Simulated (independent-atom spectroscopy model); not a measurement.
X-ray reflectivity of CuO / C / GaP / CeO₂ / SiC

Simulated: specular X-ray reflectivity by Parratt recursion with Névot-Croce roughness and Henke factors; no beam divergence or background; θ is the grazing angle of incidence, not 2θ. Photon energy 10000 eV; layers from the top.

```csv
layer,density (g/cm³),thickness (nm),roughness of its top (nm)
CuO,5.61,3.58,0.41
C,1.96,26.9,0.52
GaP,3.54,5.27,0.33
CeO₂,6.81,3.69,0.88
SiC,3.21,substrate,0.67
```

```tsv
θ (°)	log₁₀ R
0.07	-0.02
0.09	-0.03
0.11	-0.04
0.13	-0.05
0.15	-0.07
0.17	-0.11
0.19	-0.11
0.21	-0.15
0.23	-0.69
0.25	-0.78
0.27	-0.46
0.29	-0.67
0.31	-1.85
0.33	-1.24
0.35	-0.88
0.37	-1.06
0.39	-1.84
0.41	-1.76
0.43	-1.30
0.45	-1.37
0.47	-1.91
0.49	-2.28
0.51	-1.67
0.53	-1.58
0.55	-1.89
0.57	-2.84
0.59	-2.28
0.61	-1.89
0.63	-1.94
0.65	-2.40
0.67	-3.45
0.69	-2.56
0.71	-2.29
0.73	-2.42
0.75	-2.93
0.77	-3.58
0.79	-3.04
0.81	-2.90
0.83	-3.10
0.85	-3.50
0.87	-3.62
0.89	-3.59
0.91	-3.81
0.93	-4.05
0.95	-3.86
0.97	-3.81
0.99	-4.18
1.01	-5.37
1.03	-4.31
1.05	-4.00
```

The reflectivity stays below one half from 0.23° on. Away from its ends the grid shows 10 minima deeper than 0.02 in log₁₀ R, and log₁₀ R is -4.0 at 1.05°.
